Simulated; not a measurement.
The cell whose phonons are given is a generated cell of SiNi: the first start was made by placing the elements on the sites of a structure type, and the end was not matched to a known phase here, so it may be hypothetical. Known forms of SiNi include space group No. 62.

Phonons of a relaxed structure of SiNi by density-functional perturbation theory (low response-accuracy setting, no LO–TO term) at Γ and zone-boundary points with q components 0 or ½ of the primitive reciprocal vectors. Computed with PBE (plane waves to 420 eV, PAW, scalar-relativistic). Γ-centred k-mesh 16×16×10, Fermi–Dirac smearing 0.05 eV. The values are rounded to 5 cm⁻¹; in metals and narrow-gap cells they move by 10 % and more with mesh and smearing.

```
SiNi
1.0
    3.15842     0.00000     0.00000
    0.00000     3.15842     0.00000
    0.00000     0.00000     4.70527
Si Ni
2 2
Direct
  0.50000   0.00000   0.65637
  0.00000   0.50000   0.34363
  0.50000   0.00000   0.15744
  0.00000   0.50000   0.84256
```

Space group P4/nmm (No. 129).

```tsv
q	wavenumbers (cm⁻¹; i marks imaginary)
Γ	0 (×3), 185 (×2), 245, 250 (×2), 290 (×2), 370, 405
X (½, 0, 0)	170 (×2), 175 (×2), 185 (×2), 245 (×2), 300 (×2), 395 (×2)
M (½, ½, 0)	60 (×2), 160 (×2), 190 (×2), 250 (×2), 340 (×2), 365 (×2)
Z (0, 0, ½)	125 (×2), 135 (×2), 215, 225, 260 (×2), 280 (×2), 390, 400
```

Problem. What do these wavenumbers say about the structure?

Solution. No instability shows at these points (nothing beyond 15i cm⁻¹, the threshold used here). Other wavevectors were not sampled, so this does not prove stability.

No spin polarisation in the result. A magnetic state may lie lower.
